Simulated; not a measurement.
**ReO3-type PaS₃**

Computed with an electronic-structure code (plane waves, PAW, 420 eV cutoff): PBEsol, scalar-relativistic, collinear spin, 6×6×6 k-mesh, Gaussian smearing of 0.05 eV; PAW files: the program's generated set soft_2.

```
Pa S
1.0
     5.47418    0.00000    0.00000
     0.00000    5.47418    0.00000
     0.00000    0.00000    5.47418
Pa S
1 3
Direct
  0.00000 0.00000 0.00000
  0.50000 0.00000 0.00000
  0.00000 0.00000 0.50000
  0.00000 0.50000 0.00000
```

The structure was built from a prototype; whether the compound forms in it isn't claimed. The ideal cubic cell shuts out tilts of the octahedra, which such structures often take.

Magnetic state: non-magnetic, site spin moments none.

The pressure at this geometry is -7.3 GPa.

**Question.** Which orbitals carry the states at the Fermi level, and how many states are there?

**Answer.** Within 0.1 eV of it: S 3p 87 %, Pa 5f 13 % (shares among the projected shells; no valence p shell of Pa is among them). The density of states at the Fermi level is about 3 states/eV per cell, averaged over 0.3 eV.

Density of states (tetrahedra, averaged over 0.5 eV; states/eV per cell of 4 atoms; energy in eV from the Fermi level; projections on Löwdin-orthogonalised atomic orbitals, summed over sites):

| E | total | S 3p | Pa 5f up | Pa 5f down | Pa 6d up | Pa 6d down |
| --- | --- | --- | --- | --- | --- | --- |
| -3.10 | 2.4 | 1.6 | 0.0 | 0.0 | 0.2 | 0.2 |
| -2.60 | 2.6 | 1.7 | 0.0 | 0.0 | 0.3 | 0.3 |
| -2.10 | 4.4 | 3.0 | 0.1 | 0.1 | 0.5 | 0.5 |
| -1.60 | 6.5 | 4.7 | 0.2 | 0.2 | 0.6 | 0.6 |
| -1.10 | 8.6 | 6.4 | 0.6 | 0.6 | 0.4 | 0.4 |
| -0.60 | 7.3 | 5.9 | 0.6 | 0.6 | 0.1 | 0.1 |
| -0.10 | 3.4 | 2.9 | 0.2 | 0.2 | 0.0 | 0.0 |
| 0.40 | 0.9 | 0.9 | 0.0 | 0.0 | 0.0 | 0.0 |
| 0.90 | 0.0 | 0.0 | 0.0 | 0.0 | 0.0 | 0.0 |
| 1.40 | 13.8 | 0.3 | 6.5 | 6.5 | 0.2 | 0.2 |
| 1.90 | 11.0 | 1.7 | 4.3 | 4.3 | 0.2 | 0.2 |
| 2.40 | 3.2 | 0.6 | 1.0 | 1.0 | 0.3 | 0.3 |
| 2.90 | 0.8 | 0.2 | 0.1 | 0.1 | 0.2 | 0.2 |
| 3.40 | 1.6 | 0.3 | 0.1 | 0.1 | 0.5 | 0.5 |
| 3.90 | 2.2 | 0.5 | 0.1 | 0.1 | 0.7 | 0.7 |
| 4.40 | 3.7 | 0.9 | 0.0 | 0.0 | 1.2 | 1.2 |
| 4.90 | 2.4 | 0.6 | 0.0 | 0.0 | 0.7 | 0.7 |

The calculation's cell holds 31 valence electrons, an odd number. Without magnetic order each band takes two, so one stays part-filled and the crystal must be a metal. (Only strong correlation, outside this picture, could make a Mott insulator of it.)

No spin–orbit coupling, a notable omission for heavy elements. The starting moments died out; a magnetic state reached from other starts isn't excluded.

Cost: the run behind this (4 atoms in its input, 2 SCF iterations) needed 12 s of wall time on 4 threads (processor not recorded). The program was a development build.
